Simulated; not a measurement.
KNbO3:
```xyz
5
Lattice="2.8289 1.6333 2.3164 -2.8289 1.6333 2.3164 0.0000 -3.2665 2.3164" Properties=species:S:1:pos:R:3 pbc="T T T"
K      0.0000     0.0000     6.8500
Nb     0.0000     0.0000     3.4491
O      1.4103     0.8142     4.4276
O     -1.4103     0.8142     4.4276
O      0.0000    -1.6285     4.4276
```

Cartesian axes are those of the cell as given.

### Question
Give the proper piezoelectric stress tensor with relaxed ions from plane-wave PAW PBEsol.

### Answer
In C/m², rows x, y, z, Voigt columns; mesh uncertainty up to 0.04.
```
 0.00   0.00   0.00   0.00   6.10   3.75
 3.75  -3.75   0.00   6.10   0.00   0.00
 2.62   2.62   3.44   0.00   0.00   0.00
```

The elastic tensor of the same run (GPa):

```
  237   95.3   71.9  -31.3    0.0    0.0
 95.3    237   71.9   31.3    0.0    0.0
 71.9   71.9    236    0.0    0.0    0.0
-31.3   31.3    0.0   34.3    0.0    0.0
  0.0    0.0    0.0    0.0   34.3  -31.3
  0.0    0.0    0.0    0.0  -31.3   70.9
```

### Question
Convert to strain constants d = e·S.

### Answer
In pC/N:
```
   0.0     0.0     0.0     0.0   379.4   220.5
 110.3  -110.3     0.0   379.4     0.0     0.0
   5.5     5.5    11.2     0.0     0.0     0.0
```

Space group R3m. This is a known low-temperature phase of the composition, computed here at zero pressure and temperature. The cell was relaxed with PBEsol under the symmetry of its start; of distortions, only those at the zone centre were tested. The run is not spin-polarised.

Potentials: the later of the program's two PAW sets.
